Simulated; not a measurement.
A starting guess for Ru₂C:

```xyz
3
Lattice="2.9384 0.0000 0.0000 -1.4692 2.5448 0.0000 0.0000 0.0000 4.7403" Properties=species:S:1:pos:R:3 pbc="T T T"
C      0.0000     0.0000     0.0000
Ru     0.0000     1.6965     1.1946
Ru     1.4692     0.8483     3.5458
```

Q: What pressure and largest force component does DFT-PBEsol with PAW potentials find here?

A: -12.7 GPa and 0.04 eV/Å.

Q: Cell and atoms are relaxed under the start's symmetry. What changes?

A: The volume shrinks by 6.7 % and the energy changes by -71 meV/atom; space group P-3m1. Structure at the end of this first relaxation, on a coarse k-mesh:
```xyz
3
Lattice="2.7799 0.0000 0.0000 -1.3900 2.4075 0.0000 0.0000 0.0000 4.9437" Properties=species:S:1:pos:R:3 pbc="T T T"
C      0.0000     0.0000     0.0000
Ru     0.0000     1.6050     1.3094
Ru     1.3900     0.8025     3.6343
```

The cell is a constructed one: a structure type filled with these elements; neither database checked (COD, Materials Project) lists it. Its standing as an ambient phase is unchecked. The PBEsol relaxation kept the symmetry of its start; its stability against distortions is not shown here. The run is not spin-polarised.

Potentials: the earlier of the program's two PAW sets. The files were generated under PBE; for other functionals the program regenerates the frozen cores, and for LDA and PBEsol the local potential too.
